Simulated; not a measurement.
An input:

Input:
```yaml
crystal:
  lattice:
    - [3.5781406132, 0.0, 0.0]
    - [0.0, 3.5781406132, 0.0]
    - [0.0, 0.0, 4.6073486408]
  atoms:
    - { symbol: Ca, position: [0.0, 0.0, 0.0] }
    - { symbol: Pb, position: [0.5, 0.5, 0.5] }
kpoints:
  mp_grid: { grid: [11, 11, 9] }
  band_path:
    path:
      - [[0.0, 0.0, 0.0], [0.0, 0.5, 0.0], [0.5, 0.5, 0.0], [0.0, 0.0, 0.0], [0.0, 0.0, 0.5], [0.0, 0.5, 0.5], [0.5, 0.5, 0.5], [0.0, 0.0, 0.5]]  # Γ-X-M-Γ-Z-R-A-Z
      - [[0.0, 0.5, 0.0], [0.0, 0.5, 0.5]]  # X-R
      - [[0.5, 0.5, 0.0], [0.5, 0.5, 0.5]]  # M-A
    npoints: 12
hamiltonian:
  xc: r2scan
  pseudopotentials: { kind: paw }
scf:
  n_extra_bands: 8
  convergence: { dr2_threshold: 0.0000000001 }
  occupations: { method: gaussian, width: 0.1 }
checkpoint: { write: metal.run }
output:
  forces: true
  stress: true
  eigenvalues: true
  cutoff_correction: 700 eV
  dos:
    e_range: [-15.0, 12.0]
    de: 0.05
    nscf_kmesh: { grid: [17, 17, 14] }
    projected: { site_lists: { cell: [Ca, Pb] } }
```

Q: How many symmetry operations and irreducible k-points will the run report?

A: 16 operations, 105 of 1089 k-points.

Q: With a cutoff of 500 eV, how many plane waves at Γ?

A: 1537.

It took about 50 core-seconds (a rough figure) on shared server cores.

Space group P4/mmm (L1₀ or tetragonal B2). The workflow started from a Materials Project entry (that database holds measured and hypothetical structures alike); the Crystallography Open Database copy checked does not list it. With Ca and Pb taken as one species the cell has the higher symmetry I4/mmm, so it may be an ordered model of a mixed-site phase. Whether it is the stable phase at ambient conditions was not checked. The r²SCAN relaxation kept the symmetry of its start; its stability against distortions is not shown here. Scalar-relativistic: spin–orbit coupling is off unless named, which matters more the heavier the elements.

Potentials: the later of the program's two PAW sets.

The program is a plane-wave DFT code.
